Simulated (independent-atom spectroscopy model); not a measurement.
**Ion backscattering of Fe₁₄O₁₅**

Material: Fe₁₄O₁₅, density 5.536 g/cm³ (from a DFT-relaxed cell). Calculated for a thin film: kinematic factor at the mean atomic weight, Rutherford cross section in the laboratory frame with L'Ecuyer screening, area = atoms × cross section. Energy loss, isotope splitting and nuclear resonances are left out, resolution is ideal, and atoms about as light as the ion give no peak.

Conditions: 0.3 MeV ¹H ions, scattering angle 170°.

| energy (keV) | assignment | relative intensity | kinematic factor | cross section (b/sr) |
| --- | --- | --- | --- | --- |
| 233.6 | O | 10.2 | 0.7786 | 0.926 |
| 279.3 | Fe | 100.0 | 0.9309 | 9.75 |

Task: How do the shares of the listed intensity compare with the atomic fractions?

Result: Fe: 90.8 % of the intensity, 48.3 % of the atoms; O: 9.2 % of the intensity, 51.7 % of the atoms. The Rutherford cross section grows roughly as Z².
